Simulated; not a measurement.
Ag:
```cif
data_Ag4
_chemical_formula_sum 'Ag4'
_space_group_name_H-M_alt 'I41/amd :1'
_space_group_IT_number 141
_space_group_name_Hall 'I 4bw 2bw -1bw'
_cell_length_a 5.19888
_cell_length_b 5.19888
_cell_length_c 2.72421
_cell_angle_alpha 90.000
_cell_angle_beta 90.000
_cell_angle_gamma 90.000
loop_
_atom_site_label
_atom_site_type_symbol
_atom_site_symmetry_multiplicity
_atom_site_Wyckoff_symbol
_atom_site_fract_x
_atom_site_fract_y
_atom_site_fract_z
_atom_site_occupancy
Ag1 Ag 4 a 0.00000 0.00000 0.00000 1
```
(The calculation used a cell of 2 atoms; values per cell refer to that cell.)

Relaxed at zero pressure with PBEsol (plane waves, PAW).

The volume is lowered by 9 % and shape and atoms relax at that volume. What pressure results, and how do the axes share the change?

11.8 GPa; a -3.2 %, b -3.2 %, c -2.8 %; the energy rises by 55 meV/atom.

Give the new structure.


Space group I4₁/amd, origin choice 1 (No. 141); a = 5.0314 Å, b = 5.0314 Å, c = 2.6468 Å, α = 90.00°, β = 90.00°, γ = 90.00°

| atom | site | symmetry | x | y | z |
|---|---|---|---|---|---|
| Ag | 4a | -4m2 | 0.0000 | 0.0000 | 0.0000 |

The phase is kept; no other phase was compared at this pressure.

Space group I4_1/amd (β-Sn type). The start of the workflow was typed in or built on a structure type; neither database checked (COD, Materials Project) lists it. It is not the phase usual at ambient conditions (space group No. 225). The cell was relaxed with PBEsol under the symmetry of its start; of distortions, only those at the zone centre were tested. The run is not spin-polarised. Axis ratios of metals converge slowly with the k-mesh, so a and c are less sure than the volume.

Potentials: the earlier of the program's two PAW sets. The files were generated under PBE; for other functionals the program regenerates the frozen cores, and for LDA and PBEsol the local potential too.
